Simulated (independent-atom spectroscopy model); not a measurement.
## Angle-resolved photoemission from 1 nm LiNbO₃ on Si

Calculated: angle-resolved photoelectron peak ratio of a uniform film on a substrate, with effective attenuation lengths from TPP-2M inelastic mean free paths (nominal band gaps) corrected for elastic scattering by the single-scattering albedo, Dirac-Hartree-Slater cross sections, magic-angle geometry in the dipole approximation. Angles are from the surface normal. Film LiNbO₃ (4.32 g/cm³) on Si (2.33 g/cm³), photon energy 1486.7 eV, peaks O 1s (film) and Si 2s (substrate).

Attenuation lengths: 1.72 nm for the film peak in the film, 2.28 nm for the substrate peak in the film and 2.75 nm in the substrate.

The ratio is R = R∞·[1 − exp(−d/(L_f cos θ))]/exp(−d/(L_s cos θ)), with L_f and L_s the first two lengths and R∞ = 2.012 the ratio of the bulk signals, which holds the third.

```
emission angle (°)  film/substrate ratio
                 0                  1.38
                10                  1.40
                20                  1.48
                30                  1.63
                40                  1.90
                45                  2.10
                50                  2.37
                55                  2.76
```
